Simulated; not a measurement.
Input file for the program:

Input:
```yaml
crystal:
  lattice:
    - [0.0, 4.6318937381, 4.6318937381]
    - [4.6318937381, 0.0, 4.6318937381]
    - [4.6318937381, 4.6318937381, 0.0]
  atoms:
    - { symbol: K, position: [0.5, 0.5, 0.5] }
    - { symbol: Rb, position: [0.75, 0.75, 0.75] }
    - { symbol: Rb, position: [0.25, 0.25, 0.25] }
    - { symbol: Bi, position: [0.0, 0.0, 0.0] }
    - { symbol: F, position: [0.2392856787, 0.7607143213, 0.7607143213] }
    - { symbol: F, position: [0.7607143213, 0.2392856787, 0.2392856787] }
    - { symbol: F, position: [0.7607143213, 0.2392856787, 0.7607143213] }
    - { symbol: F, position: [0.2392856787, 0.7607143213, 0.2392856787] }
    - { symbol: F, position: [0.7607143213, 0.7607143213, 0.2392856787] }
    - { symbol: F, position: [0.2392856787, 0.2392856787, 0.7607143213] }
kpoints:
  mp_grid: { grid: [5, 5, 5] }
  band_path:
    path:
      - [[0.0, 0.0, 0.0], [0.5, 0.0, 0.5], [0.625, 0.25, 0.625]]  # Γ-X-U
      - [[0.375, 0.375, 0.75], [0.0, 0.0, 0.0], [0.5, 0.5, 0.5], [0.5, 0.25, 0.75], [0.5, 0.0, 0.5]]  # K-Γ-L-W-X
      - [VBM, CBM]
    npoints: 18
basis: { xc_grid: 2 }
hamiltonian:
  xc: lda
  pseudopotentials: { kind: paw }
scf:
  n_extra_bands: 20
  convergence: { dr2_threshold: 0.0000000001 }
  occupations: { method: fixed }
checkpoint: { write: static.run }
output:
  forces: true
  stress: true
  eigenvalues: true
  cutoff_correction: 700 eV
  dos:
    e_range: [-15.0, 12.0]
    de: 0.05
    nscf_kmesh: { grid: [8, 8, 8] }
    projected: { site_lists: { cell: [Bi, F, K, Rb] } }
```

Output (shortened):

```
Pseudopotential: K, paw, valence charge 9
Pseudopotential: Rb, paw, valence charge 9
Pseudopotential: Bi, paw, valence charge 15
Pseudopotential: F, paw, valence charge 7
Functional definition: SPW92
Crystal: 10 atoms, lattice volume = 198.749 Å³
Basis set: ecut = 420 eV, 3839 PW (Γ), exchange–correlation on 90×90×90 points (8 copies of the dense FFT grid, shifted against one another)
Bands: 62, of which v1, the nominal top of the filled ones, is band 42 counted from 1 (41 counted from 0)
Symmetry: 48 space group operations
Space group: Fm-3m (ITA 225), of the structure as read, at distance tolerance 5.8e-5 Å
k-points: 10 of 125
SCF iter   1: F=—  HF=-24695.539195 eV  |F-HF|=—  |Δ(HF+E_count)|=         —  Δρ=1.58e-2  dr2=3.76e-1  ethr=1.77e-3  ⟨swp⟩=4.9  Hψ=2180  notcnv=0  defer=168
preconditioner: auto → Resta (q_TF=auto, 2.363 Å⁻¹)
SCF iter   2: F=—  HF=-24695.446250 eV  |F-HF|=—  |Δ(HF+E_count)|=   9.29e-2  Δρ=6.07e-3  dr2=2.83e-2  ethr=4.48e-4  ⟨swp⟩=2.4  Hψ=1100  notcnv=0  defer=169
SCF iter   3: F=—  HF=-24695.438110 eV  |F-HF|=—  |Δ(HF+E_count)|=   8.14e-3  Δρ=1.80e-3  dr2=3.79e-3  ethr=3.37e-5  ⟨swp⟩=2.0  Hψ=817  notcnv=0  defer=173
SCF iter   4: F=—  HF=-24695.437091 eV  |F-HF|=—  |Δ(HF+E_count)|=   1.02e-3  Δρ=2.50e-4  dr2=9.70e-5  ethr=4.51e-6  ⟨swp⟩=2.1  Hψ=784  notcnv=0  defer=174
SCF iter   5: F=—  HF=-24695.437090 eV  |F-HF|=—  |Δ(HF+E_count)|=   1.51e-6  Δρ=3.60e-5  dr2=2.39e-6  ethr=1.15e-7  ⟨swp⟩=2.0  Hψ=889  notcnv=0  defer=151
SCF iter   6: F=—  HF=-24695.437267 eV  |F-HF|=—  |Δ(HF+E_count)|=   1.77e-4  Δρ=6.26e-6  dr2=8.92e-8  ethr=2.84e-9  ⟨swp⟩=2.6  Hψ=884  notcnv=0  defer=148
SCF iter   7: F=—  HF=-24695.437267 eV  |F-HF|=—  |Δ(HF+E_count)|=   1.97e-8  Δρ=1.47e-6  dr2=6.13e-9  ethr=1.06e-10  ⟨swp⟩=2.0  Hψ=895  notcnv=0  defer=148
SCF iter   8: F=—  HF=-24695.437267 eV  |F-HF|=—  |Δ(HF+E_count)|=   2.08e-9  Δρ=2.88e-7  dr2=2.21e-10  ethr=7.30e-12  ⟨swp⟩=2.0  Hψ=709  notcnv=0  defer=148
SCF iter   9: F=-24695.437267 eV  HF=-24695.437267 eV  |F-HF|=2.18e-11  |Δ(HF+E_count)|=  4.00e-11  Δρ=5.03e-8  dr2=4.22e-12  ethr=1.00e-12  ⟨swp⟩=14.5  Hψ=4263  notcnv=0
SCF 1 converged in 9 iterations: F = -24695.437267 eV  dr2 = 4.22e-12
NSCF: frozen V_eff on 16 k-points
NSCF: frozen V_eff on 16 k-points
NSCF: frozen V_eff on 16 k-points
NSCF: frozen V_eff on 12 k-points
NSCF: frozen V_eff on 8 k-points
NSCF: frozen V_eff on 8 k-points
NSCF: frozen V_eff on 8 k-points
NSCF: frozen V_eff on 4 k-points
NSCF: frozen V_eff on 129 k-points
NSCF: frozen V_eff on 29 k-points
SCF converged after 9 iterations
Free energy (F): -24695.437267 eV
Harris-Foulkes:  -24695.437267 eV  (|F-HF|=2.18e-11)
Internal energy: -24695.437267 eV  (E = F + TS)
E sigma→0 (E₀):  -24695.437267 eV
Estimated correction to a cutoff of 700 eV: -0.051140 eV
Fermi energy:    3.396995 eV
--- Per-component energies (eV) ---
  E_band       = -619.470885
  E_kinetic    = 2174.999636
  E_local      = -7451.329106  (includes V_loc(G=0)·N_el)
  E_nonlocal   = 1393.718627
  E_hartree    = 2627.387677
  E_xc         = -1013.217201
  E_vxc        = -1191.215593  (∫ρ·V_xc dr)
  E_paw        = -17266.413259  (= ΣΔE_a)
  E_vpaw       = -800.431312  (= ΣTr[D̂ρ^β])
  E_aug_tail   = 0.011533  (compensation charges beyond the density's cutoff)
  E_ewald      = -5162.069817
  E_core_change = 1.474644  (= ΣΔE_core)
  E_smearing   =  0.000000  (= −TS)
  E_closure    = 0.000000  (closes the sum)
  Σ components = -24695.437267   (vs F -24695.437267, Δ=0.00e0)
  [band-id]    e_kinetic+e_local+e_nonlocal+2·e_hartree+e_vxc+e_vpaw+e_augmentation_tail = -619.470862   (vs E_band -619.470885, Δ=2.34e-5)
--- Forces (eV/Å), atoms counted from 1 ---
  atom   1  K      0.00000000     0.00000000     0.00000000
  atom   2  Rb     0.00000000     0.00000000     0.00000000
  atom   3  Rb     0.00000000     0.00000000     0.00000000
  atom   4  Bi     0.00000000     0.00000000     0.00000000
  atom   5  F     -0.00140352     0.00000000     0.00000000
  atom   6  F      0.00140352     0.00000000     0.00000000
  atom   7  F      0.00000000    -0.00140352     0.00000000
  atom   8  F      0.00000000     0.00140352     0.00000000
  atom   9  F      0.00000000     0.00000000    -0.00140352
  atom  10  F      0.00000000     0.00000000     0.00140352
  max |Σ_I F_I| component: 1.08e-18 eV/Å
--- Stress (GPa, compression-positive) ---
        0.000187       0.000000       0.000000
        0.000000       0.000187       0.000000
        0.000000       0.000000       0.000187
  P = ⅓ Tr σ = 0.0002 GPa (0.002 kbar)
--- Band table (eV; the first three rows and the last of 10) ---
  k-point 0: bands = ["-22.7820", "-21.6906", "-21.6723", "-18.6852", "-18.6852", "-17.8456", "-17.7369", "-17.7369", "-17.7369", "-17.5998", "-17.5998", "-17.5998", "-16.4586", "-16.4586", "-6.6602", "-6.6602", "-6.6602", "-5.8658", "-5.8658", "-5.8658", …
  k-point 1: bands = ["-22.7813", "-21.6886", "-21.6737", "-18.6892", "-18.6892", "-17.8705", "-17.7368", "-17.7368", "-17.7368", "-17.5874", "-17.5874", "-17.5774", "-16.4689", "-16.4689", "-6.7882", "-6.6438", "-6.6438", "-5.8485", "-5.8485", "-5.8421", …
  k-point 2: bands = ["-22.7803", "-21.6837", "-21.6778", "-18.6956", "-18.6956", "-17.9045", "-17.7368", "-17.7368", "-17.7366", "-17.5671", "-17.5671", "-17.5476", "-16.4861", "-16.4861", "-6.9327", "-6.6170", "-6.6170", "-5.8090", "-5.8090", "-5.7928", …
  k-point 9: bands = ["-22.7801", "-21.6821", "-21.6789", "-18.6925", "-18.6805", "-17.8924", "-17.7367", "-17.7367", "-17.7366", "-17.6018", "-17.5857", "-17.5618", "-16.4784", "-16.4591", "-6.7887", "-6.6412", "-6.6227", "-5.8765", "-5.8127", "-5.7893", …
```

Cost: roughly 2.3 core-minutes on shared cores.

The workflow started from a Materials Project entry (that database holds measured and hypothetical structures alike); the Crystallography Open Database files this formula in space group No. 225, but the cells were not matched. Whether it is the stable phase at ambient conditions was not checked. The cell was relaxed with LDA under the symmetry of its start. At this level the phase is dynamically unstable (imaginary phonons). Spin–orbit coupling is left out wherever it is not named.

Potentials: the later of the program's two PAW sets.

The program is a plane-wave DFT code.
